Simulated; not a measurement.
B:
```yaml
crystal:
  lattice:
    - [2.42039, 1.39742, 4.13111]
    - [-2.42039, 1.39742, 4.13111]
    - [0.00000, -2.79483, 4.13111]
  atoms:
    - { symbol: B, position: [0.01047, 0.65430, 0.01047] }
    - { symbol: B, position: [0.98953, 0.34570, 0.98953] }
    - { symbol: B, position: [0.01047, 0.01047, 0.65430] }
    - { symbol: B, position: [0.98953, 0.98953, 0.34570] }
    - { symbol: B, position: [0.65430, 0.01047, 0.01047] }
    - { symbol: B, position: [0.34570, 0.98953, 0.98953] }
    - { symbol: B, position: [0.22148, 0.62999, 0.22148] }
    - { symbol: B, position: [0.77852, 0.37001, 0.77852] }
    - { symbol: B, position: [0.22148, 0.22148, 0.62999] }
    - { symbol: B, position: [0.77852, 0.77852, 0.37001] }
    - { symbol: B, position: [0.62999, 0.22148, 0.22148] }
    - { symbol: B, position: [0.37001, 0.77852, 0.77852] }
```

Relaxed with LDA. Special points in fractions of this cell's reciprocal vectors: Γ (0.000, 0.000, 0.000); T (0.500, 0.500, 0.500); H2 (0.757, 0.243, 0.500); H0 (0.500, -0.243, 0.243); L (0.500, 0.000, 0.000); S0 (0.371, -0.371, 0.000); S2 (0.629, 0.000, 0.371); F (0.500, 0.000, 0.500).

Task: List the band energies nearest the valence-band maximum at these points for the unnamed program at the LDA level (PAW).

Result: In eV from the valence-band maximum; about four levels below and three above (degenerate sets whole), none deeper than 8.9 eV; points with the same levels are listed once.

```json
[
 {"k": "Γ", "below": "-1.46 -0.79 -0.79 -0.37", "above": "1.38 4.66 4.66"},
 {"k": "T", "below": "-3.09 -1.95 -1.95 0.00", "above": "2.61 2.84 2.84"},
 {"k": "H2", "below": "-2.50 -2.30 -1.94 -1.75", "above": "1.74 2.71 3.17"},
 {"k": "L", "below": "-2.78 -1.94 -1.75 -0.53", "above": "1.95 3.38 3.65"},
 {"k": "S0", "below": "-2.80 -2.32 -2.07 -1.68", "above": "1.88 2.23 3.22"},
 {"k": "F", "below": "-3.04 -2.57 -2.18 -1.89", "above": "1.50 2.70 2.98"}
]
```

Space group R-3m (α-B12). Symmetry was held in the LDA relaxation.

Potentials: the earlier of the program's two PAW sets. The files were generated under PBE; for other functionals the program regenerates the frozen cores, and for LDA and PBEsol the local potential too.
